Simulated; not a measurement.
Input, command and steps of a relaxation.

```yaml
crystal:
  lattice:
    - [5.4342567499, 0.0, 0.0]
    - [0.0, 5.4342567499, 0.0]
    - [0.0, 0.0, 3.9389944949]
  atoms:
    - { symbol: Al, position: [0.25, 0.25, 0.4412180598] }
    - { symbol: Al, position: [0.75, 0.75, 0.4412180598] }
    - { symbol: Al, position: [0.75, 0.25, 0.5587819402] }
    - { symbol: Al, position: [0.25, 0.75, 0.5587819402] }
    - { symbol: Zn, position: [0.5, 0.0, 0.1447059248] }
    - { symbol: Zn, position: [0.0, 0.5, 0.8552940752] }
basis:
  ecutwfc: 420
kpoints:
  mp_grid: { grid: [4, 4, 4] }
hamiltonian:
  xc: pbe
scf:
  occupations: { method: gaussian, width: 0.1 }
  lower_state_search: "off"
output:
  forces: true
  stress: true
  eigenvalues: true
relax:
  adjacent_minimum: "off"
  f_tol: 0.04
  max_steps: 70
  cell: { stress_tol: 0.4 }
```

```bash
dft run input.yaml --threads 1 --pin off --max-ram 2560MiB --backend cpu --events-out ev --progress --plain --runs-dir out
```

Method: DFT PBE, scalar-relativistic, plane waves, PAW.

Of 7 frames 7 are shown, positions in Å and forces in eV/Å; the SCF threshold varies from step to step. Steps run on the plane waves of an earlier cell, with a Pulay correction in the pressure. The basis is chosen afresh for the last frame, the zero of the energies, and at times for earlier ones too; energy and pressure step there, also at an unchanged geometry.

```xyz
6
Lattice="5.4343 0.0000 0.0000 0.0000 5.4343 0.0000 0.0000 0.0000 3.9390" Properties=species:S:1:pos:R:3:forces:R:3 pbc="T T T" step=1 free_energy_over_end_meV_per_atom=356.64 pressure_GPa=7.34
Al    1.3586    1.3586    1.7380   -1.0372    1.0372    0.7152
Al    4.0757    4.0757    1.7380    1.0372   -1.0372    0.7152
Al    4.0757    1.3586    2.2010   -1.0372   -1.0372   -0.7152
Al    1.3586    4.0757    2.2010    1.0372    1.0372   -0.7152
Zn    2.7171    0.0000    0.5700    0.0000    0.0000   -2.6447
Zn    0.0000    2.7171    3.3690    0.0000    0.0000    2.6447
6
Lattice="5.5432 0.0000 0.0000 0.0000 5.5432 0.0000 0.0000 0.0000 3.7468" Properties=species:S:1:pos:R:3:forces:R:3 pbc="T T T" step=2 free_energy_over_end_meV_per_atom=177.08 pressure_GPa=3.23
Al    1.3601    1.4115    1.6599   -0.5503    0.5503    0.4522
Al    4.1832    4.1317    1.6599    0.5503   -0.5503    0.4522
Al    4.1317    1.3601    2.0869   -0.5503   -0.5503   -0.4522
Al    1.4115    4.1832    2.0869    0.5503    0.5503   -0.4522
Zn    2.7716    0.0000    0.4194    0.0000    0.0000   -1.8032
Zn    0.0000    2.7716    3.3274    0.0000    0.0000    1.8032
6
Lattice="5.5947 0.0000 0.0000 0.0000 5.5947 0.0000 0.0000 0.0000 3.5542" Properties=species:S:1:pos:R:3:forces:R:3 pbc="T T T" step=3 free_energy_over_end_meV_per_atom=65.67 pressure_GPa=2.15
Al    1.3476    1.4498    1.5925   -0.1184    0.1184    0.3682
Al    4.2471    4.1449    1.5925    0.1184   -0.1184    0.3682
Al    4.1449    1.3476    1.9617   -0.1184   -0.1184   -0.3682
Al    1.4498    4.2471    1.9617    0.1184    0.1184   -0.3682
Zn    2.7973    0.0000    0.2294    0.0000    0.0000   -0.9184
Zn    0.0000    2.7973    3.3248    0.0000    0.0000    0.9184
6
Lattice="5.5892 0.0000 0.0000 0.0000 5.5892 0.0000 0.0000 0.0000 3.5208" Properties=species:S:1:pos:R:3:forces:R:3 pbc="T T T" step=4 free_energy_over_end_meV_per_atom=6.16 pressure_GPa=1.62
Al    1.4036    1.3910    1.7222   -0.0404    0.0404    0.1259
Al    4.1856    4.1982    1.7222    0.0404   -0.0404    0.1259
Al    4.1982    1.4036    1.7986   -0.0404   -0.0404   -0.1259
Al    1.3910    4.1856    1.7986    0.0404    0.0404   -0.1259
Zn    2.7946    0.0000    0.0484    0.0000    0.0000   -0.2803
Zn    0.0000    2.7946    3.4723    0.0000    0.0000    0.2803
6
Lattice="5.6600 0.0000 0.0000 0.0000 5.6600 0.0000 0.0000 0.0000 3.5268" Properties=species:S:1:pos:R:3:forces:R:3 pbc="T T T" step=5 free_energy_over_end_meV_per_atom=0.46 pressure_GPa=-0.29
Al    1.4154    1.4146    1.7636   -0.0012    0.0012   -0.0006
Al    4.2446    4.2453    1.7636    0.0012   -0.0012   -0.0006
Al    4.2453    1.4154    1.7632   -0.0012   -0.0012    0.0006
Al    1.4146    4.2446    1.7632    0.0012    0.0012    0.0006
Zn    2.8300    0.0000   -0.0005    0.0000    0.0000    0.0026
Zn    0.0000    2.8300    3.5273    0.0000    0.0000   -0.0026
6
Lattice="5.6394 0.0000 0.0000 0.0000 5.6394 0.0000 0.0000 0.0000 3.5404" Properties=species:S:1:pos:R:3:forces:R:3 pbc="T T T" step=6 free_energy_over_end_meV_per_atom=0.17 pressure_GPa=0.04
Al    1.4099    1.4098    1.7702   -0.0001    0.0001    0.0000
Al    4.2296    4.2296    1.7702    0.0001   -0.0001    0.0000
Al    4.2296    1.4099    1.7702   -0.0001   -0.0001    0.0000
Al    1.4098    4.2296    1.7702    0.0001    0.0001    0.0000
Zn    2.8197    0.0000    0.0000    0.0000    0.0000    0.0000
Zn    0.0000    2.8197    3.5404    0.0000    0.0000    0.0000
6
Lattice="5.6394 0.0000 0.0000 0.0000 5.6394 0.0000 0.0000 0.0000 3.5404" Properties=species:S:1:pos:R:3:forces:R:3 pbc="T T T" step=7 free_energy_over_end_meV_per_atom=0.00 pressure_GPa=0.05
Al    1.4099    1.4098    1.7702   -0.0001    0.0001    0.0000
Al    4.2296    4.2296    1.7702    0.0001   -0.0001    0.0000
Al    4.2296    1.4099    1.7702   -0.0001   -0.0001    0.0000
Al    1.4098    4.2296    1.7702    0.0001    0.0001    0.0000
Zn    2.8197    0.0000    0.0000    0.0000    0.0000    0.0000
Zn    0.0000    2.8197    3.5404    0.0000    0.0000    0.0000
```

The start is a random arrangement. At the end the space group is P4/mmm (tolerance 0.05 Å).

It took 39 s on 1 thread of Intel(R) Xeon(R) Platinum 8488C (Sapphire Rapids), with other jobs on the host, peak memory 0.39 GiB.

The k mesh is coarse.